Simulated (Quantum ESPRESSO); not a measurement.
# H$_{4}$BrN (P-43m) under strain

```
CELL_PARAMETERS angstrom
      4.00010     0.00000     0.00000
      0.00000     4.00010     0.00000
      0.00000     0.00000     4.00010
ATOMIC_POSITIONS crystal
  H  0.15028 0.15028 0.84972
  H  0.15028 0.84972 0.15028
  H  0.84972 0.84972 0.84972
  H  0.84972 0.15028 0.15028
  Br 0.50000 0.50000 0.50000
  N  0.00000 0.00000 0.00000
```
The cell was made here from a computed Materials Project entry: atoms relaxed in the unchanged cell (PBE without dispersion, pw.x of a modified build of Quantum ESPRESSO, symmetry kept). The parent is H4BrN in P-43m; whether this form has been observed was not checked. Stability against distortions was not tested.

The last row's change in full: strained by +2 % along the cube axis and by -1 % across it, atoms relaxed (PBE, pw.x of Quantum ESPRESSO); the other rows go along the same path.

Method: field gradients by the PAW reconstruction of the field gradient on a scalar-relativistic PBE ground state (Quantum ESPRESSO, JTH datasets), 30 Ha, k-mesh 6×6×6 through Γ. Values are those of the named site's first atom. Cores are frozen. Against all-electron runs on small test molecules, this scheme's |Vzz| missed by −3 to +1 % on H, −5 % on Br, under 1 % on N. Static lattice: thermal averaging is not included.

Unchanged cell: Vzz Br (a.u.) = 0.000.

Question: How do these values move along the path (axial strain (%): -2, -1, +1, +2)?

Answer: 
```tsv
axial strain (%)	Vzz Br (a.u.)
-2	-0.160
-1	-0.079
0	0.000
+1	0.078
+2	0.156
```

As single numbers, gradients under 0.02 a.u. lie near what cutoff and mesh leave (some 0.003 a.u. in our sweeps); these rows share cutoff and mesh counts, so their differences are steadier.
